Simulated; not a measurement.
# An elastic constant from a strain scan in SrNbNO2

Theory: DFT PBE, scalar-relativistic, plane waves, PAW. The runs took a 420 eV cutoff, a Γ-centred 12×12×12 mesh and Gaussian smearing (0.15 eV). No spin polarisation. Energies are free energies at this smearing, counted from the undisturbed cell; pressure is positive in compression.

The starting cell (relaxed at this level; it needn't be the usual structure):

```
Sr Nb N O
1.0
     4.05390    0.00000    0.00000
     0.00000    4.05390    0.00000
     0.00000    0.00000    4.09189
Sr Nb N O
1 1 1 2
Cartesian
  0.0000 0.0000 0.0000
  2.0270 2.0270 2.0459
  2.0270 2.0270 0.0000
  2.0270 0.0000 2.0459
  0.0000 2.0270 2.0459
```

The cell is strained by ε times the Voigt pattern (0, 1, 0, 0, 0, 0) (xx, yy, zz, yz, xz, xy; engineering shear) with fractional coordinates fixed. The cell holds 5 atoms in V0 = 67.25 Å³. The stress column is τ = (1/V0) dE/dε, got from the stress tensor σ (compression positive) at each point as −det(1 + εP) σ : P(1 + εP)⁻¹, with P the pattern as a tensor.

| ε | ΔE (meV/atom) | τ (GPa) |
| --- | --- | --- |
| -0.0400 | 27.471 | -17.607 |
| -0.0300 | 14.873 | -12.483 |
| -0.0200 | 6.361 | -7.869 |
| 0.0000 | 0.000 | 0.002 |
| 0.0100 | 1.422 | 3.338 |
| 0.0300 | 11.937 | 8.979 |
| 0.0400 | ? | ? |

Which combination of elastic constants does this scan measure, and how large is it?

For small ε, τ = τ0 + Kε with K = pᵀCp, which for this pattern is C22 in the Cartesian frame shown. The parabola through τ at ε = -0.0200, 0 and 0.0100 has slope K = 354 GPa at zero. The energies per cell, E = NΔE, of the same two points give K = 2[E(ε₊)/ε₊ − E(ε₋)/ε₋]/[(ε₊ − ε₋)V0] = 366 GPa, in agreement.

Predict the withheld row at ε = 0.0400 from the harmonic law, and compare.

ΔE = V0(τ0 ε + Kε²/2)/N = 23.750 meV/atom and τ = 14.14 GPa. The calculation gives 20.491 meV/atom and 11.34 GPa: the energy lies 14 % below the harmonic value, as bonds soften when stretched.


Cost: 7 runs of about 3.8 core-minutes in all, on Arm Neoverse V1 (shared hosts).